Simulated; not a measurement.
MgO (rock salt, space group No. 225) at seven volumes, DFT-HSE06 with PAW potentials, scaled uniformly. One row is withheld.

```
V (Å³/atom)  P (GPa)  gap on the k-mesh (eV)
-----------  -------  ----------------------
8.440          19.05                    7.63
8.718          11.69                    7.25
8.997           5.39                    6.90
9.275          -0.02                    6.56
9.553          -4.66                    6.25
9.831          -8.66                    5.96
10.110             ?                       ?
```

**Question.** Fit the shown pressures and predict the withheld one.

**Answer.** P = (3/2)B₀(x^(7/2) − x^(5/2))[1 + (3/4)(B′ − 4)(x − 1)] with x = (V₀/V)^(2/3). Least squares on the six rows gives V₀ = 9.274 Å³/atom, B₀ = 167 GPa, B′ = 4.05. At V = 10.110, x = 0.9441 and P = -12.10 GPa. The run itself gave -12.09 GPa.

**Question.** Do the same for the gap.

**Answer.** A parabola in y = ln(V/V₀) gives E_g = 6.56 + (-10.7)y + (6)y² eV; at y = 0.0863 that is 5.68 eV. The run gave 5.68 eV.

Space group Fm-3m (rock salt). Symmetry was held in the HSE06 relaxation.

Potentials: the earlier of the program's two PAW sets. The files were generated under PBE; for other functionals the program regenerates the frozen cores, and for LDA and PBEsol the local potential too.
